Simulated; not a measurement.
## Structures of ZnCd: which is lowest?

Plane-wave DFT with scalar-relativistic PAW potentials, cutoff 420 eV, Γ-centred meshes chosen by cell and gap, Gaussian smearing with energies taken to zero width. Every cell was relaxed (cell and atoms) in a run of its own, within the symmetry of its start. Functional: PBE.

Relaxed structures (starts from databases or built by putting these elements on another compound's sites):
A. Pm-3m, 2 atoms in the computed cell, a = 3.394 Å; sites (symmetry × multiplicity) Zn m-3m × 1, Cd m-3m × 1; start: built
B. Fd-3m, 4 atoms in the computed cell, a = 6.815 Å; sites (symmetry × multiplicity) Zn -43m × 8, Cd -43m × 8; start: built
C. P4/mmm, 2 atoms in the computed cell, a = 3.020 Å, c = 4.208 Å; sites (symmetry × multiplicity) Zn 4/mmm × 1, Cd 4/mmm × 1; start: built

Task: Rank them by energy. Could pressure change the order?

Result:
| structure | group | E − E(lowest) (meV/atom) | V (Å³/atom) | gap on mesh (eV) |
| --- | --- | --- | --- | --- |
| C | P4/mmm | 0.0 | 19.20 | 0.00 |
| A | Pm-3m | 46 | 19.54 | 0.00 |
| B | Fd-3m | 60 | 19.78 | 0.00 |

C is lowest, 46 meV/atom under A. The lowest is also the densest of these, so pressure wouldn't bring one of the others in at first order. Other structures may lie lower than all of these, and vibrations aren't counted.

Time and hardware: 3 timed runs behind this (PBE cell relaxation; inputs of 2 to 4 atoms) took 9 to 20 s of wall time each, on one thread of Intel Xeon 6975P-C (Granite Rapids), where recorded. Launch command of the longest: `dft run input.yaml --threads 1 --pin off --max-ram 2560MiB --backend cpu --events-out ev --progress --plain --runs-dir out`. Some hosts were shared with other jobs. The program was a development build.
